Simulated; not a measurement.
Phonons of hypothetical Ir (diamond) at Γ, L = (0.5, 0.0, 0.0), X = (0.5, 0.5, 0.0).

hypothetical Ir (diamond)

```
Ir
1.0
    0.00000     2.75308     2.75308
    2.75308     0.00000     2.75308
    2.75308     2.75308     0.00000
Ir
2
Direct
  0.75000   0.75000   0.75000
  0.50000   0.50000   0.50000
```

Level of theory: PBEsol (plane waves to 420 eV, PAW, scalar-relativistic). Harmonic phonons by density-functional perturbation theory on a 16×16×16 k mesh, in cm⁻¹ and rounded to 5; i marks imaginary ones, q is in fractions of the reciprocal vectors of the cell shown, and the three acoustic modes at Γ are left out. The program warned that its band solver left a few bands short of their tolerance. Ir is run without spin polarisation. Ir was placed on the diamond prototype; in this space group it isn't among the measured cells at hand, so it is a hypothetical phase, unless it forms under other conditions; the measured ambient cells at hand have space group No. 225. Ir was relaxed with its symmetry unable to fall. Spin-orbit coupling is left out, though Ir is heavy.

```csv
q,wavenumbers (cm⁻¹)
Γ,220 (×3)
"L = (0.5, 0.0, 0.0)","35 (×2), 160, 200, 215 (×2)"
"X = (0.5, 0.5, 0.0)","25 (×2), 175 (×2), 205 (×2)"
```

The structure shows no imaginary mode at these points (lowest 25 cm⁻¹ at X = (0.5, 0.5, 0.0)); other wave vectors were not tested.

Highest mode: 220 cm⁻¹ at Γ.
